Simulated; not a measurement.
A starting guess for TeW:

```xyz
2
Lattice="3.4169 0.0000 0.0000 0.0000 3.4169 0.0000 0.0000 0.0000 3.4169" Properties=species:S:1:pos:R:3 pbc="T T T"
W      0.0000     0.0000     0.0000
Te     1.7085     1.7085     1.7085
```

Question: What pressure does the unnamed program at the r²SCAN level (PAW) find here?

Answer: -13.4 GPa.

Question: Cell and atoms are relaxed under the start's symmetry. What changes?

Answer: The volume shrinks by 8.4 % and the energy changes by -77 meV/atom; space group Pm-3m. Structure at the end of this first relaxation, on a coarse k-mesh:
```xyz
2
Lattice="3.3181 0.0000 0.0000 0.0000 3.3181 0.0000 0.0000 0.0000 3.3181" Properties=species:S:1:pos:R:3 pbc="T T T"
W      0.0000     0.0000     0.0000
Te     1.6591     1.6591     1.6591
```

A made-up cell: these elements were put on the sites of a structure type; neither database checked (COD, Materials Project) lists it. Whether it is the stable phase at ambient conditions was not checked. The cell was relaxed with r²SCAN under the symmetry of its start; its stability against distortions is not shown here. No spin polarisation was allowed. Scalar-relativistic: spin–orbit coupling is off unless named, which matters more the heavier the elements.

Potentials: the earlier of the program's two PAW sets. The files were generated under PBE; for other functionals the program regenerates the frozen cores, and for LDA and PBEsol the local potential too.
